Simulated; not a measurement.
Sn (diamond), relaxed with r²SCAN (plane waves, PAW): a = b = c = 6.5681 Å, α = β = γ = 90.00°.

* **B₀ by P(V) fit (GPa)**: 42.7
* **K_Hill (GPa)**: 42.7
* **G_Hill (GPa)**: 24.8
* **highest Γ mode, no LO–TO term (cm⁻¹)**: 187
* **Θ_D (K)**: 213

Problem. The same phase is relaxed and computed with PBEsol in the same code. What are the cell and these values now?

Solution. a = 6.541 Å, b = 6.541 Å, c = 6.541 Å, α = 90.00°, β = 90.00°, γ = 90.00°.

- B₀ by P(V) fit (GPa): 41.3
- K_Hill (GPa): 41.4
- G_Hill (GPa): 21.3
- highest Γ mode, no LO–TO term (cm⁻¹): 181
- Θ_D (K): 197

Not the usual ambient phase: Sn, diamond. All cells were relaxed under the symmetry of their starts (and spin orders); stability against distortions was not tested throughout. Spin–orbit coupling is left out wherever it is not named.

Potentials: the earlier of the program's two PAW sets. The files were generated under PBE; for other functionals the program regenerates the frozen cores, and for LDA and PBEsol the local potential too.

The program is a plane-wave DFT code.
